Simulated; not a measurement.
InP:
```cif
data_In4P4
_chemical_formula_sum 'In4 P4'
_space_group_name_H-M_alt 'P 1'
_space_group_IT_number 1
_cell_length_a 4.15257
_cell_length_b 4.15257
_cell_length_c 13.59703
_cell_angle_alpha 90.000
_cell_angle_beta 90.000
_cell_angle_gamma 120.000
loop_
_space_group_symop_operation_xyz
  'x, y, z'
loop_
_atom_site_label
_atom_site_type_symbol
_atom_site_fract_x
_atom_site_fract_y
_atom_site_fract_z
_atom_site_occupancy
In1 In 0.66667 0.33333 0.00000 1
P1 P 0.66667 0.33333 0.18771 1
In2 In 0.00000 0.00000 0.25012 1
P2 P 0.00000 0.00000 0.43717 1
In3 In 0.33333 0.66667 0.50000 1
P3 P 0.33333 0.66667 0.68771 1
In4 In 0.00000 0.00000 0.75012 1
P4 P 0.00000 0.00000 0.93717 1
```

Relaxed with PBEsol.

### Question
Decompose the optical modes at the zone centre into irreducible representations, and say which are infrared and Raman allowed.

### Answer
Point group 6mm: Γ_opt = 3A1 + 4B1 + 3E1 + 4E2. Infrared: A1, E1. Raman: A1, E1, E2.

### Question
Assign frequencies (DFPT, PBEsol in a plane-wave PAW code; without the LO–TO term).

### Answer
E2 43, E2 44, E1 51, B1 114, B1 115, A1 161, A1 295, E2 297, E1 298, E1 301, E2 302, A1 326, B1 328, B1 331 cm⁻¹.

Subscripts of B labels follow the axes of the standard setting.

Space group P6_3mc. The start of the workflow was typed in or built on a structure type; the Crystallography Open Database copy checked does not list it. It is not the phase usual at ambient conditions (space group No. 216). Symmetry was held in the PBEsol relaxation; whether a distortion lowers the energy is not shown.

Potentials: the earlier of the program's two PAW sets. The files were generated under PBE; for other functionals the program regenerates the frozen cores, and for LDA and PBEsol the local potential too.
